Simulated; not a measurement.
A starting guess for HfO$_{2}$:

```
CELL_PARAMETERS angstrom
      5.24151     0.00000     0.00000
      0.00000     5.05018     0.00000
      0.00000     0.00000     5.05915
ATOMIC_POSITIONS crystal
  Hf 0.03000 0.26700 0.25000
  Hf 0.97000 0.73300 0.75000
  Hf 0.53000 0.73300 0.25000
  Hf 0.47000 0.26700 0.75000
  O  0.36100 0.06800 0.10600
  O  0.63900 0.93200 0.60600
  O  0.86100 0.93200 0.10600
  O  0.13900 0.06800 0.60600
  O  0.22900 0.53700 0.00000
  O  0.77100 0.46300 0.50000
  O  0.72900 0.46300 0.00000
  O  0.27100 0.53700 0.50000
```

**Question.** What pressure and largest force component does LDA (plane waves, PAW) find here?

**Answer.** -8.9 GPa and 0.21 eV/Å.

**Question.** Cell and atoms are relaxed under the start's symmetry. What changes?

**Answer.** The volume shrinks by 3.8 % and the energy changes by -13 meV/atom; space group Pca2_1. Structure at the end of this relaxation, on a 5 × 5 × 5 k-mesh:
```
CELL_PARAMETERS angstrom
      5.18139     0.00000     0.00000
      0.00000     4.97570     0.00000
      0.00000     0.00000     4.99627
ATOMIC_POSITIONS crystal
  Hf 0.03293 0.26805 0.24651
  Hf 0.96707 0.73195 0.74651
  Hf 0.53293 0.73195 0.24651
  Hf 0.46707 0.26805 0.74651
  O  0.36895 0.07306 0.11075
  O  0.63105 0.92694 0.61075
  O  0.86895 0.92694 0.11075
  O  0.13105 0.07306 0.61075
  O  0.23548 0.54147 0.99874
  O  0.76452 0.45853 0.49874
  O  0.73548 0.45853 0.99874
  O  0.26452 0.54147 0.49874
```

Symmetry was held in the LDA relaxation. No spin polarisation was allowed. Spin–orbit coupling is left out wherever it is not named.

Potentials: the later of the program's two PAW sets.
